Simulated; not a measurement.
Generalised stacking fault of hypothetical YSi (rock salt) on the {110} plane. The cell below holds the perfect crystal with the plane normal along z; tilting its third vector by the shift puts one fault into each cell, between planes 2.06 Å apart, at fixed cell height.

```yaml
crystal:
  lattice:
    - [4.11186, 0.00000, 0.00000]
    - [0.00000, 5.81505, 0.00000]
    - [2.05593, 2.90752, 6.16779]
  atoms:
    - { symbol: Si, position: [0.00000, 0.00000, 0.83333] }
    - { symbol: Si, position: [0.33333, 0.33333, 0.16667] }
    - { symbol: Si, position: [0.66667, 0.66667, 0.50000] }
    - { symbol: Y, position: [0.33333, 0.83333, 0.16667] }
    - { symbol: Y, position: [0.66667, 0.16667, 0.50000] }
    - { symbol: Y, position: [0.00000, 0.50000, 0.83333] }
```

In-plane vectors a = (4.112, 0.000) Å, b = (0.000, 5.815) Å, area 23.91 Å². The shift is s times the vector a + b (length 7.122 Å), so s = 1 restores the start. Atoms relax along the normal only. γ = [E(shift) − E(0)] / area.

Level of theory: PBE (plane waves to 420 eV, PAW, scalar-relativistic). k mesh 10×10×10 (Γ-centred), Fermi-Dirac smearing 0.05 eV. Energies are extrapolated to zero smearing. Compression counts positive. Some relaxations began with atoms very close together and may have settled on another branch. With partly filled bands, the k mesh leaves noise in γ, roughly 0.02 J/m² as judged from a few cases. Faults lie only 6.2 Å apart, and holding the cell height raises γ above its relaxed value. Left out: 3 of 12 points, with atoms too close for the PAW data. YSi is run without spin polarisation. YSi was placed on the rocksalt prototype; in this space group it isn't among the measured cells at hand, so it is a hypothetical phase, unless it forms under other conditions. YSi was relaxed with its symmetry unable to fall. The zero of γ is zero shift.

**Question.** Predict the γ (meV/Å²) and σ normal to the fault (GPa) at s = 0.083, 0.333, 0.667, 0.833, 0.917.

**Answer.** 
```json
[
 {"s": "0.083", "γ (meV/Å²)": "13", "σ normal to the fault (GPa)": "1.3"},
 {"s": "0.333", "γ (meV/Å²)": "47", "σ normal to the fault (GPa)": "7.4"},
 {"s": "0.667", "γ (meV/Å²)": "47", "σ normal to the fault (GPa)": "7.4"},
 {"s": "0.833", "γ (meV/Å²)": "26", "σ normal to the fault (GPa)": "4.5"},
 {"s": "0.917", "γ (meV/Å²)": "13", "σ normal to the fault (GPa)": "1.3"}
]
```

(The slope of γ gives the shear force per area between the displaced halves; near zero shift its curvature is an elastic stiffness.)
